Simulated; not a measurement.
**Formation energy of AcSb in the NiAs-type structure**

Computed with an electronic-structure code (plane waves, PAW, 600 eV cutoff): PBE, scalar-relativistic, no spin polarisation, 8×8×4 k-mesh, Gaussian smearing of 0.05 eV; PAW files: the program's generated set soft_2.

This is a trial structure made by placing the elements on a prototype's sites, so it needn't be the stable form.

The structure is hexagonal, space group P6_3/mmc (No. 194). Conventional cell: a = 4.734 Å, b = 4.734 Å, c = 8.311 Å, α = 90.00°, β = 90.00°, γ = 120.00°. Ac (site symmetry -3m) is surrounded by 6 Sb at 3.43 Å. Around Sb (site symmetry -6m2) lie 6 Ac at 3.43 Å. (Shells end 15 % past the nearest neighbour.)

The elements were computed in their standard states with the same datasets, cutoff and functional (metals past bismuth relaxed, though not below 94.5 % of their measured volumes, the rest of the way estimated from pressure and bulk modulus). Absolute energies hang on the potentials; compare differences alone.

Energy of the relaxed cell (4 atoms, smearing extrapolated to zero): -45042.491 eV. Elements, in eV/atom: Ac -16034.583, Sb -6484.491.

Task: What is the formation energy?

Result: [-45042.491 − (2 × -16034.583 + 2 × -6484.491)] / 4 = -1.09 eV/atom, or -105 kJ per mole of atoms.

The value is for 0 K, without zero-point energy. A negative value shows stability against the elements alone, not against other compounds or structures.

Bader charges against formal ones: Ac +1.64 (+3), Sb −1.64 (−3). The cations give up 55 % of the formal charge; Bader charges stay under formal ones because the anions' density reaches into the cations' basins, the more so the higher the formal charge and the softer the anion.

Formal charges Ac³⁺, Sb³⁻ balance and leave closed shells on every ion, yet the run finds no gap: the anions' valence bands overlap the cations' empty bands by 0.2 eV on the mesh. Semilocal functionals make gaps too small, by up to about 1 eV in such compounds, so the real crystal may have a narrow gap or be a semimetal.

Scalar-relativistic only: spin–orbit splittings of the heavy atoms' levels are missing.

Wall-clock times with 4 atoms in the input, where recorded: PBE fixed-volume relaxation (7 runs), 40 to 77 s each; PBE single point, 1.9 min. They ran on 2 threads (processor not recorded). This isn't a like-for-like benchmark. The program was a development build.
